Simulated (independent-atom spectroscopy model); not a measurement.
Simulated: angle-resolved photoelectron peak ratio of a uniform film on a substrate, with effective attenuation lengths from TPP-2M inelastic mean free paths (nominal band gaps) corrected for elastic scattering by the single-scattering albedo, Dirac-Hartree-Slater cross sections, magic-angle geometry in the dipole approximation. Angles are from the surface normal. Film SnO₂ (6.21 g/cm³) on InP (4.81 g/cm³), photon energy 1253.6 eV, peaks Sn 3d5/2 (film) and In 3d5/2 (substrate).

Attenuation lengths: 1.25 nm for the film peak in the film, 1.30 nm for the substrate peak in the film and 1.61 nm in the substrate.

Problem. The model is R = R∞·[1 − exp(−d/(L_f cos θ))]/exp(−d/(L_s cos θ)), with L_f and L_s the lengths of the film and substrate peaks in the film, and R∞ = 1.072 the ratio of the two bulk signals. How thick is the film?

| emission angle (°) | film/substrate ratio |
| --- | --- |
| 0 | 5.79 |
| 10 | 5.99 |
| 20 | 6.65 |
| 30 | 8.04 |
| 40 | 10.9 |
| 45 | 13.6 |
| 50 | 18.0 |
| 55 | 25.8 |

Solution. d = 2.4 nm. At normal emission 1 − exp(−d/L_f) = 0.854 and exp(−d/L_s) = 0.158, which gives R ≈ 5.79.
